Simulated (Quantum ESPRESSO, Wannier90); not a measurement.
## NbN (P-6m2), plane waves to Wannier functions

Structure: Materials Project mp-2634, symmetrised, not relaxed again. COD (Crystallography Open Database) has the formula in 4 space groups, this one among them (matched by group alone). Computed values, not measurements, from LDA: Quantum ESPRESSO (norm-conserving PseudoDojo potentials, cutoff 68 Ry, no spin polarisation, no spin-orbit coupling) on a Γ-centred 12×12×10 mesh, then Wannier90. Density: 12×12×10 mesh, cold smearing 0.01 Ry.

On the energy scale of pw.x, whose zero is arbitrary, the Fermi level lies at 18.40 eV.

Input w.win:

```
num_bands = 17
num_wann = 8
exclude_bands = 1-5
num_iter = 0
conv_tol = 1.0e-6
conv_window = 4
dis_num_iter = 1000
dis_conv_tol = 1.0e-6
dis_froz_max = 19.90
write_hr = true
write_u_matrices = true
begin projections
Nb: d
N: p
end projections
begin unit_cell_cart
ang
    2.9720500860    0.0000000000    0.0000000000
   -1.4860250430    2.5738708758    0.0000000000
    0.0000000000    0.0000000000    2.8996700000
end unit_cell_cart
begin atoms_frac
Nb  -0.3333333333  0.3333333333  0.5000000000
N    0.3333333333 -0.3333333333  0.0000000000
end atoms_frac
mp_grid = 12 12 10
begin kpoints
0.0000000000 0.0000000000 0.0000000000
0.0000000000 0.0000000000 0.1000000000
0.0000000000 0.0000000000 0.2000000000
... (1437 more lines: the 12x12x10 mesh through Gamma)
end kpoints
```

Input of pw2wannier90.x that gives the overlap and projection files (equivalent; here they were cut from one run over all bands):

```
&inputpp
  outdir = './out'
  prefix = 'pwscf'
  seedname = 'w'
  write_amn = .true.
  write_mmn = .true.
/
```

Output w.wout (banner and timings cut):

```
                                    ------
                                    SYSTEM
                                    ------

                              Lattice Vectors (Ang)
                    a_1     2.972050   0.000000   0.000000
                    a_2    -1.486025   2.573871   0.000000
                    a_3     0.000000   0.000000   2.899670

                   Unit Cell Volume:      22.18153  (Ang^3)

                        Reciprocal-Space Vectors (Ang^-1)
                    b_1     2.114091   1.220571  -0.000000
                    b_2     0.000000   2.441142   0.000000
                    b_3     0.000000  -0.000000   2.166862

 *----------------------------------------------------------------------------*
 |   Site       Fractional Coordinate          Cartesian Coordinate (Ang)     |
 +----------------------------------------------------------------------------+
 | nb   1  -0.33333   0.33333   0.50000   |   -1.48603   0.85796   1.44983    |
 | n    1   0.33333  -0.33333   0.00000   |    1.48603  -0.85796   0.00000    |
 *----------------------------------------------------------------------------*
                                ------------
                                K-POINT GRID
                                ------------

             Grid size = 12 x 12 x 10      Total points = 1440

 *---------------------------------- MAIN ------------------------------------*
 |  Number of Wannier Functions               :                 8             |
 |  Number of Objective Wannier Functions     :                 8             |
 |  Number of input Bloch states              :                17             |
 |  Output verbosity (1=low, 5=high)          :                 1             |
 |  Timing Level (1=low, 5=high)              :                 1             |
 |  Optimisation (0=memory, 3=speed)          :                 3             |
 |  Length Unit                               :               Ang             |
 |  Post-processing setup (write *.nnkp)      :                 F             |
 |  Using Gamma-only branch of algorithms     :                 F             |
 *----------------------------------------------------------------------------*
 *------------------------------- WANNIERISE ---------------------------------*
 |  Total number of iterations                :                 0             |
 |  Number of CG steps before reset           :                 5             |
 |  Trial step length for line search         :             2.000             |
 |  Convergence tolerence                     :         0.100E-05             |
 |  Convergence window                        :                 4             |
 |  Iterations between writing output         :                 1             |
 |  Iterations between backing up to disk     :               100             |
 |  Write r^2_nm to file                      :                 F             |
 |  Write xyz WF centres to file              :                 F             |
 |  Write on-site energies <0n|H|0n> to file  :                 F             |
 |  Use guiding centre to control phases      :                 F             |
 |  Use phases for initial projections        :                 F             |
 *----------------------------------------------------------------------------*
 *------------------------------- DISENTANGLE --------------------------------*
 |  Using band disentanglement                :                 T             |
 |  Total number of iterations                :              1000             |
 |  Mixing ratio                              :             0.500             |
 |  Convergence tolerence                     :         1.000E-06             |
 |  Convergence window                        :                 3             |
 *----------------------------------------------------------------------------*
 *-------------------------------- PLOTTING ----------------------------------*
 |  Plotting Hamiltonian in WF basis          :                 T             |
 *----------------------------------------------------------------------------*

       ... (k-mesh section left out)

 Starting a new Wannier90 calculation ...

 Reading overlaps from w.mmn

 Reading projections from w.amn

 *------------------------------- DISENTANGLE --------------------------------*
 +----------------------------------------------------------------------------+
 |                              Energy  Windows                               |
 |                              ---------------                               |
 |                   Outer:   10.67653  to   49.70636  (eV)                   |
 |                   Inner:   10.67653  to   19.90000  (eV)                   |
 +----------------------------------------------------------------------------+
   Number of target bands to extract:    8

                   Unitarised projection of Wannier functions
                   ------------------------------------------
   A_mn = <psi_m|g_n> --> S = A.A^+ --> U = S^-1/2.A
   In dis_project... done
   Using an inner window (linner = T)
   In dis_proj_froz... done

                   Extraction of optimally-connected subspace
                   ------------------------------------------
 +---------------------------------------------------------------------+<-- DIS
 |  Iter     Omega_I(i-1)      Omega_I(i)      Delta (frac.)           |<-- DIS
 +---------------------------------------------------------------------+<-- DIS
       1       9.40679936       9.17099613       2.571E-02    <-- DIS
       2       9.16234287       9.10512866       6.284E-03    <-- DIS
       3       9.10738655       9.05770504       5.485E-03    <-- DIS
       4       9.06093038       9.02103254       4.423E-03    <-- DIS
       5       9.02318944       8.99165143       3.507E-03    <-- DIS
       6       8.99259942       8.96752417       2.796E-03    <-- DIS
       ... (lines left out)
     101       8.76500395       8.76476705       2.703E-05    <-- DIS
       ... (lines left out)
     201       8.76282143       8.76280034       2.406E-06    <-- DIS
       ... (lines left out)
     243       8.76277556       8.76276680       9.998E-07    <-- DIS
     244       8.76277506       8.76276648       9.796E-07    <-- DIS
     245       8.76277458       8.76276617       9.598E-07    <-- DIS

             <<<      Delta < 1.000E-06  over  3 iterations     >>>
             <<< Disentanglement convergence criteria satisfied >>>

        Final Omega_I     8.76276617 (Ang^2)

 +----------------------------------------------------------------------------+

 Writing checkpoint file w.chk... done

 *------------------------------- WANNIERISE ---------------------------------*
 +--------------------------------------------------------------------+<-- CONV
 | Iter  Delta Spread     RMS Gradient      Spread (Ang^2)            |<-- CONV
 +--------------------------------------------------------------------+<-- CONV

 ------------------------------------------------------------------------------
 Initial State
  WF centre and spread    1  ( -1.486022,  0.857954,  1.449835 )     1.25478716
  WF centre and spread    2  ( -1.486013,  0.858536,  1.449835 )     1.06332370
  WF centre and spread    3  ( -1.486014,  0.857355,  1.449835 )     1.06330405
  WF centre and spread    4  ( -1.486017,  0.984922,  1.449835 )     1.37748718
  WF centre and spread    5  ( -1.486020,  0.730916,  1.449835 )     1.37751291
  WF centre and spread    6  (  1.486024, -0.857956, -0.000000 )     1.10947833
  WF centre and spread    7  (  1.486024, -0.870588, -0.000000 )     0.97329525
  WF centre and spread    8  (  1.486024, -0.845267,  0.000000 )     0.97327636
  Sum of centres and spreads ( -2.972015,  1.715872,  7.249175 )     9.19246493

      0     0.919E+01     0.0000000000        9.1924649456  <-- CONV
        O_D=      0.0143086 O_OD=      0.4153901 O_TOT=      9.1924649 <-- SPRD
 ------------------------------------------------------------------------------
 Final State
  WF centre and spread    1  ( -1.486022,  0.857954,  1.449835 )     1.25478716
  WF centre and spread    2  ( -1.486013,  0.858536,  1.449835 )     1.06332370
  WF centre and spread    3  ( -1.486014,  0.857355,  1.449835 )     1.06330405
  WF centre and spread    4  ( -1.486017,  0.984922,  1.449835 )     1.37748718
  WF centre and spread    5  ( -1.486020,  0.730916,  1.449835 )     1.37751291
  WF centre and spread    6  (  1.486024, -0.857956, -0.000000 )     1.10947833
  WF centre and spread    7  (  1.486024, -0.870588, -0.000000 )     0.97329525
  WF centre and spread    8  (  1.486024, -0.845267,  0.000000 )     0.97327636
  Sum of centres and spreads ( -2.972015,  1.715872,  7.249175 )     9.19246493

         Spreads (Ang^2)       Omega I      =     8.762766171
        ================       Omega D      =     0.014308642
                               Omega OD     =     0.415390133
    Final Spread (Ang^2)       Omega Total  =     9.192464946
```
